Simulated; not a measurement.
Unnamed-code input:

Unnamed-code input:
```yaml
crystal:
  lattice:
    - [-2.3685936596, 2.3685936596, 8.2800629972]
    - [2.3685936596, -2.3685936596, 8.2800629972]
    - [2.3685936596, 2.3685936596, -8.2800629972]
  atoms:
    - { symbol: Ca, position: [0.3365785682, 0.3365785682, 0.0] }
    - { symbol: Ca, position: [0.6634214318, 0.6634214318, 0.0] }
    - { symbol: Ca, position: [0.5, 0.0, 0.5] }
    - { symbol: Ca, position: [0.0, 0.5, 0.5] }
    - { symbol: Bi, position: [0.1405091615, 0.1405091615, 0.0] }
    - { symbol: Bi, position: [0.8594908385, 0.8594908385, 0.0] }
    - { symbol: O, position: [0.5, 0.5, 0.0] }
kpoints:
  mp_grid: { grid: [6, 6, 6] }
  band_path:
    path:
      - [[0.0, 0.0, 0.0], [0.0, 0.0, 0.5], [0.25, 0.25, 0.25], [0.0, 0.5, 0.0], [0.0, 0.0, 0.0], [0.5, 0.5, -0.5], [0.2704575608, 0.7295424392, -0.2704575608]]  # Γ-X-P-N-Γ-M-S
      - [[-0.2704575608, 0.2704575608, 0.2704575608], [0.0, 0.0, 0.0]]  # S_0-Γ
      - [[0.0, 0.0, 0.5], [-0.0409151217, 0.0409151217, 0.5]]  # X-R
      - [[0.5, 0.5, -0.0409151217], [0.5, 0.5, -0.5]]  # G-M
      - [[0.0, 0.0, 0.0], [0.5, 0.5, 0.5]]
    npoints: 3
hamiltonian:
  xc: hse06
  pseudopotentials: { kind: paw }
scf:
  n_extra_bands: 8
  occupations: { method: fixed }
checkpoint: { write: static.run }
output:
  forces: true
  stress: true
  eigenvalues: true
  dos:
    e_range: [-15.0, 12.0]
    de: 0.05
    projected: { site_lists: { cell: [Bi, Ca, O] } }
```

Output (shortened):

```
WARN output.stress: scf.convergence.dr2_threshold = 1e-7 eV (the SCF's general default) is looser than the 7e-10 eV advised for a printed stress (1e-10 eV for …
WARN output.stress: scf.exx.energy_threshold = 1e-6 eV is looser than the 7e-8 eV advised for a stress under a hybrid functional (1e-8 eV for each atom of the …
basis.fft_grid_basis auto: the FFT boxes are laid along the combinations [[1, 0, 1], [0, 1, 1], [0, 0, 1]] of the cell's own vectors, 4.737, 4.737 and 8.932 Å …
Pseudopotentials: kind: paw
Pseudopotential: Ca, paw, valence charge 10
Pseudopotential: Bi, paw, valence charge 15
Pseudopotential: O, paw, valence charge 6
Functional definition: HSE06
davidson cushion auto → on  (no smearing: the cushion is to keep the highest requested band from converging to the state above it …
Crystal: 7 atoms, lattice volume = 185.812 Å³
Basis set: ecut = 420 eV, 3595 PW (Γ), FFT grids on a1+a3, a2+a3, a3, exchange–correlation on 64×64×120 points (8 copies of the dense FFT grid, shifted against one another)
Bands: 46, of which v1, the nominal top of the filled ones, is band 38 counted from 1 (37 counted from 0)
Symmetry: 16 space group operations
Space group: I4/mmm (ITA 139), of the structure as read, at distance tolerance 5.7e-5 Å
k-points: 30 of 216
PAW frozen core: Ca, regenerated for the run's functional, and the local potential with it
PAW frozen core: Bi, regenerated for the run's functional, and the local potential with it
PAW frozen core: O, regenerated for the run's functional, and the local potential with it
Initial wavefunctions: pseudopotential atomic-orbital guess
Eigensolver: davidson
Functional: x = pbe(κ = 0.804, μ = 0.2195149727645171), c = pbe(β = 0.06672455060314922), warm-up for x = pbe(κ = 0.804, μ = 0.2195149727645171) + 0.25 (exact − pbe) at short range (hse, ω = 0.20786987370883472 Å⁻¹), c = pbe(β = 0.06672455060314922); HSE06 as …
SCF 1 stopped early in 5 iterations: F = -32636.124391 eV  dr2 = 3.24e-5
Crystal: 7 atoms, lattice volume = 185.812 Å³
Initial density: handed on by an earlier stage of this run
Initial wavefunctions: those handed on with the density
Functional: x = pbe(κ = 0.804, μ = 0.2195149727645171) + 0.25 (exact − pbe) at short range (hse, ω = 0.20786987370883472 Å⁻¹), c = pbe(β = 0.06672455060314922); HSE06 as pw.x's `hse` composes it (authors' and Libxc's form: `xc: wpbeh`)
Exchange kernel: α = 0.2500, screened, ω = 0.2079 Å⁻¹, Wigner–Seitz truncation, v(0) = 1046.9266 eV·Å³, q-mesh 6×6×6, nearest image of the exchange supercell L …
Frozen-core exchange: fock
SCF 2 stopped early in 8 iterations: F = -32647.149067 eV  dr2 = 5.72e-6
  Residual-converged pass: ⟨swp⟩=4.1  Hψ=4731  notcnv=0  max |occ|·‖R‖ = 6.6e-6 eV (tolerance 6.7e-6 eV)  dr2=5.71e-6  dr2_onsite=5.05e-7  max |Δocc| = 0.0e0
hybrid outer 1: dexx = +4.314e-2 eV, tail = 7.88e-5 eV
Crystal: 7 atoms, lattice volume = 185.812 Å³
Exchange kernel: α = 0.2500, screened, ω = 0.2079 Å⁻¹, Wigner–Seitz truncation, v(0) = 1046.9266 eV·Å³, q-mesh 6×6×6, nearest image of the exchange supercell L …
Frozen-core exchange: fock
SCF 3 converged in 6 iterations: F = -32647.149000 eV  dr2 = 2.34e-10
  Residual-converged pass: ⟨swp⟩=2.9  Hψ=2872  notcnv=0  max |occ|·‖R‖ = 8.3e-7 eV (tolerance 8.3e-7 eV)  dr2=2.35e-10  dr2_onsite=8.40e-12  max |Δocc| = 0.0e0
hybrid outer 2: dexx = +2.727e-6 eV, tail = 1.76e-8 eV, Δε = 3.97e-3 eV (about 6.98e-5 eV left of the loop's levels), ΔF = 8.93e-3 eV/Å (tail 7.13e-4)
the search or the solves at the SCF's close seem to have found levels that the self-consistency loop had missed (the run counts 1) …
hybrid SCF converged: 2 outer / 14 inner (+5 warm-up), last move |dexx| = 2.73e-6 eV, tail = 1.76e-8 eV
Stability not checked (fock_operator)
Free energy (F): -32647.149000 eV
Frozen-core exchange: fock
Harris-Foulkes:  -32647.149000 eV  (|F-HF|=1.96e-10)
Internal energy: -32647.149000 eV  (E = F + TS)
E sigma→0 (E₀):  -32647.149000 eV
Fermi energy:    8.282045 eV
--- Per-component energies (eV) ---
  E_band       = -893.135048
  E_kinetic    = 1896.964719
  E_local      = -6561.066407  (includes V_loc(G=0)·N_el)
  E_nonlocal   = 1415.419542
  E_hartree    = 2219.618472
  E_xc         = -742.011031
  E_vxc        = -850.167556  (∫ρ·V_xc dr)
  E_exx        = -203.813196  (= α·E_x^exact, valence–valence)
  E_paw        = -24913.371545  (= ΣΔE_a)
  E_vpaw       = -825.897490  (= ΣTr[D̂ρ^β])
  E_aug_tail   = 0.001501  (compensation charges beyond the density's cutoff)
  E_ewald      = -5758.558397
  E_core_change = -0.332658  (= ΣΔE_core)
  E_smearing   =  0.000000  (= −TS)
  E_closure    = 0.000000  (closes the sum)
  Σ components = -32647.149000   (vs F -32647.149000, Δ=0.00e0)
--- Forces (eV/Å), atoms counted from 1 ---
  atom   1  Ca     0.00000000     0.00000000     0.00005843
  atom   2  Ca     0.00000000     0.00000000    -0.00005843
  atom   3  Ca     0.00000000     0.00000000     0.00000000
  atom   4  Ca     0.00000000     0.00000000     0.00000000
  atom   5  Bi     0.00000000     0.00000000    -0.00006950
  atom   6  Bi     0.00000000     0.00000000     0.00006950
  atom   7  O      0.00000000     0.00000000     0.00000000
  max |Σ_I F_I| component: 9.08e-19 eV/Å
--- Stress (GPa, compression-positive) ---
       -0.000791       0.000000       0.000000
        0.000000      -0.000791       0.000000
        0.000000       0.000000       0.000060
  P = ⅓ Tr σ = -0.0005 GPa (-0.005 kbar)
  The stress holds the Pulay correction. Without it, at fixed plane waves, as pw.x and ABINIT print it: P = -0.0544 GPa
  The stress includes no estimate of the error left by incomplete SCF convergence: none is made under a hybrid functional.
--- Band table (eV; the first three rows and the last of 30) ---
  k-point 0: bands = ["-36.4244", "-36.4221", "-35.7121", "-35.6387", "-15.9918", "-15.9647", "-15.9538", "-15.9538", "-15.9462", "-15.9462", "-15.4719", "-15.4719", "-15.3244", "-15.2758", "-15.1233", "-15.1233", "-14.9319", "-14.9307", "-14.9255", …
  k-point 1: bands = ["-36.4239", "-36.4222", "-35.7026", "-35.6475", "-16.0094", "-15.9739", "-15.9609", "-15.9596", "-15.9557", "-15.9474", "-15.5204", "-15.3853", "-15.3215", "-15.2922", "-15.2867", "-15.1026", "-14.9275", "-14.9259", "-14.9203", …
  k-point 2: bands = ["-36.4228", "-36.4222", "-35.6835", "-35.6652", "-16.0735", "-15.9721", "-15.9714", "-15.9702", "-15.9573", "-15.9501", "-15.6669", "-15.4954", "-15.3187", "-15.3096", "-15.2201", "-15.0441", "-14.9280", "-14.9263", "-14.9165", …
  k-point 29: bands = ["-36.4241", "-36.4224", "-35.7121", "-35.6387", "-15.9867", "-15.9677", "-15.9580", "-15.9580", "-15.9414", "-15.9414", "-15.4734", "-15.4734", "-15.3285", "-15.2757", "-15.1227", "-15.1227", "-14.9318", "-14.9309", "-14.9308", …
  band table: 46 of 46 bands, residual norms ≤ 1.0e-3 eV
```

The workflow started from a Materials Project entry (that database holds measured and hypothetical structures alike); the Crystallography Open Database copy checked does not list it. Its standing as an ambient phase is unchecked. The cell was relaxed with HSE06 under the symmetry of its start; its stability against distortions is not shown here. Scalar-relativistic: spin–orbit coupling is off unless named, which matters more the heavier the elements.

Potentials: the later of the program's two PAW sets.

The unnamed code is a plane-wave DFT program.
